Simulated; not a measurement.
As (bcc (W type), Im-3m) at seven volumes, PBEsol in a plane-wave PAW code, scaled uniformly. One row is withheld.

| V (Å³/atom) | P (GPa) |
|---|---|
| 16.573 | 10.05 |
| 17.119 | ? |
| 17.666 | 2.89 |
| 18.212 | -0.01 |
| 18.758 | -2.57 |
| 19.305 | -4.74 |
| 19.851 | -6.62 |

**Question.** Fit the shown pressures and predict the withheld one.

**Answer.** Third-order Birch–Murnaghan: P = (3/2)B₀(x^(7/2) − x^(5/2))[1 + (3/4)(B′ − 4)(x − 1)] with x = (V₀/V)^(2/3). Least squares on the six rows gives V₀ = 18.208 Å³/atom, B₀ = 90.01 GPa, B′ = 3.67. At V = 17.119, x = 1.0420 and P = 6.22 GPa. The run itself gave 6.07 GPa.

The cell is a constructed one: a structure type filled with these elements; neither database checked (COD, Materials Project) lists it. It is not the phase usual at ambient conditions (space group No. 166). Symmetry was held in the PBEsol relaxation; its stability against distortions is not shown here.

Potentials: the earlier of the program's two PAW sets. The files were generated under PBE; for other functionals the program regenerates the frozen cores, and for LDA and PBEsol the local potential too.
